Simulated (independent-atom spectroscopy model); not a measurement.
Model calculation of the refractive index n = 1 − δ + i β from Henke atomic scattering factors, independent atoms; the tables cover 30 eV to 30 keV.

The intended calculation: Li₃Fe₄NiO₈, density 4.698 g/cm³, photon energy 6403.8 eV.

Q: This was typed. What does the program do?

```yaml
formula: Li3Fe4NiO8
density: 0.4698   # g/cm3
photon_energy: 6403.8   # eV
```

A: It runs and returns δ = 2.165e-06, β = 3.914e-08. The density was typed ten times too small, and δ and β scale with it. The sound input gives δ = 2.165e-05 and β = 3.914e-07.
